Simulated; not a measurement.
# BiTe: computed property card

BiTe:
```yaml
crystal:
  lattice:
    - [0.00000, 3.19705, 3.19705]
    - [3.19705, 0.00000, 3.19705]
    - [3.19705, 3.19705, 0.00000]
  atoms:
    - { symbol: Bi, position: [0.00000, 0.00000, 0.00000] }
    - { symbol: Te, position: [0.50000, 0.50000, 0.50000] }
```

Space group Fm-3m (No. 225), rock salt; conventional cell a = 6.394 Å, b = 6.394 Å, c = 6.394 Å, α = 90.00°, β = 90.00°, γ = 90.00°.

Method: plane-wave PAW PBEsol. The cell and atoms are relaxed at this level. Other levels are named where they apply.

Cell and energy:

* **Volume per atom**: 32.68 Å³
* **Density**: 8.55 g/cm³
* **Formation energy from the elements (no fitted shifts)**: -0.080 eV/atom

Electronic structure:

- Electronic character: metallic (no gap)
- Density of states at the Fermi level: 0.76 states/eV per atom (mean over ±0.08 eV)
- Gap with spin–orbit coupling: none (metallic)

Mechanics:

* **Bulk modulus (Birch–Murnaghan fit)**: 54.5 GPa
* **Pressure derivative B′**: 4.7
* **Elastic constants (relaxed ions, GPa)**: C11 = 118, C12 = 22.6, C44 = -1.7
* **Mechanical stability**: marginal (the smallest eigenvalue of C is near zero)

Phonons:

- Highest zone-centre frequency: 99 cm^-1
- Zone-centre stability: no imaginary mode at Γ

The workflow started from a Materials Project entry (that database holds measured and hypothetical structures alike); the Crystallography Open Database files this formula in space group No. 225, but the cells were not matched. Whether it is the stable phase at ambient conditions was not checked. The cell was relaxed with PBEsol under the symmetry of its start. With an odd number of electrons in the cell and no spin polarisation, the count alone makes it a metal. As this level gives no gap, shear constants depend on the k-mesh and smearing (Fermi–Dirac, 0.1 eV here). As this level gives no gap, phonon frequencies hold no LO–TO term and depend on the k-mesh and smearing (Fermi–Dirac, 0.1 eV here). The references are the lowest solids computed at this level, not always the standard phases. Scalar-relativistic: spin–orbit coupling is off unless named, which matters more the heavier the elements.

Potentials: the earlier of the program's two PAW sets. The files were generated under PBE; for other functionals the program regenerates the frozen cores, and for LDA and PBEsol the local potential too.
